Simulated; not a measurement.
According to PBE (plane waves, PAW), Ba in the nearly bcc (W type) structure (Fmmm as computed, I4/mmm within a looser tolerance, to which the axes here refer) relaxes to a = 5.018 Å, c = 5.027 Å.

Electronic character: metallic (no gap).

The cell lies within 0.08 Å of space group Im-3m (bcc (W type)), so the lower symmetry may be a remainder of the relaxation. The cell was relaxed with PBE under the symmetry of its start. Axis ratios of metals converge slowly with the k-mesh, so a and c are less sure than the volume. Spin–orbit coupling is left out wherever it is not named.

Potentials: the later of the program's two PAW sets.
